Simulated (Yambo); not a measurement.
Yambo input for a free-standing CdBr2 monolayer (symmetry P-3m1, slab cell 16.1 Å high) (a = b = 3.9701 Å, c = 16.1000 Å, α = β = 90.00°, γ = 120.00°), on PBEsol (Quantum ESPRESSO, PseudoDojo norm-conserving, 102 Ry, with spin-orbit coupling) wavefunctions on a 12×12×1 mesh:

```
rim_cut
optics
chi
dipoles
kernel
RandQpts= 1000000
RandGvec= 2 Ry
CUTGeo= "slab z"
FFTGvecs= 30 Ry
Chimod= "HARTREE"
NGsBlkXd= 2 Ry
% QpntsRXd
 1 | 1 |
%
% BndsRnXd
 9 | 118 |
%
GrFnTpXd= "R"
% EnRngeXd
 0.0 | 20.0 | eV
%
% DmRngeXd
 0.2 | 0.2 | eV
%
CGrdSpXd= 50
ETStpsXd= 161
% LongDrXd
 1.0 | 0.0 | 0.0 |
%
```

First lines of the file o-*.alpha_q1_inv_rpa_dyson:

```
Polarizability  ( -<<X>> ) @ Q(1):   1.00000000     0.00000000     0.00000000    [q->0 direction]
#
# Polarizability units: length
#
# [ X ] Hartree size     :   79
# [GEN] GF Energies     : Perdew, Burke & Ernzerhof SOL(X)+Perdew, Burke & Ernzerhof SOL(C)
# [GEN] Green`s Function     : Retarded
#
# [GEN] Gauge     : Length
# [GEN] [r,Vnl] included     : yes
#
#    E[1] [eV]     Im(alpha)     Re(alpha)     Im(alpha_o)     Re(alpha_o)
#
     0.000000     -0.151149E-7     2.992321     -0.15090E-17     3.528159
     0.125000     0.003598     2.993438     0.004242     3.529477
     0.250000     0.007221     2.996798     0.008511     3.533438
     0.375000     0.010892     3.002422     0.012836     3.540069
     0.500000     0.014636     3.010348     0.017245     3.549411
     0.625000     0.018483     3.020630     0.021769     3.561525
     0.750000     0.022459     3.033339     0.026441     3.576493
     0.875000     0.026599     3.048563     0.031297     3.594416
     1.000000     0.030938     3.066415     0.036380     3.615420
     1.125000     0.035519     3.087027     0.041734     3.639655
     1.250000     0.040388     3.110563     0.047415     3.667306
     1.375000     0.045603     3.137213     0.053484     3.698587
     1.500000     0.051231     3.167207     0.060015     3.733758
     1.625000     0.057354     3.200821     0.067100     3.773126
     1.750000     0.064074     3.238382     0.074848     3.817057
     1.875000     0.071515     3.280284     0.083396     3.865989
     2.000000     0.079841     3.327004     0.092919     3.920451
     2.125000     0.089260     3.379126     0.103642     3.981087
     2.250000     0.100052     3.437370     0.115864     4.048687
     2.375000     0.112601     3.502638     0.129991     4.124235
     2.500000     0.127449     3.576075     0.146593     4.208975
     2.625000     0.145390     3.659169     0.166502     4.304510
     2.750000     0.167644     3.753881     0.190984     4.412943
     2.875000     0.196195     3.862861     0.222084     4.537094
     3.000000     0.234494     3.989721     0.263340     4.680787
     3.125000     0.289087     4.139249     0.321412     4.849082
     3.250000     0.373488     4.316438     0.409991     5.047336
     3.375000     0.515480     4.517915     0.557209     5.272764
     3.500000     0.746993     4.701367     0.796311     5.483632
     3.625000     1.031829     4.799298     1.092052     5.610512
     3.750000     1.307250     4.816826     1.379068     5.659278
```
(The file goes on to the top of the energy range; α is in bohr.) Convergence of the RPA response with its 12×12×1 mesh was not tested.

Geometry relaxed with PBEsol.

This is a model layer cut from the bulk structure; whether it is stable on its own was not checked.
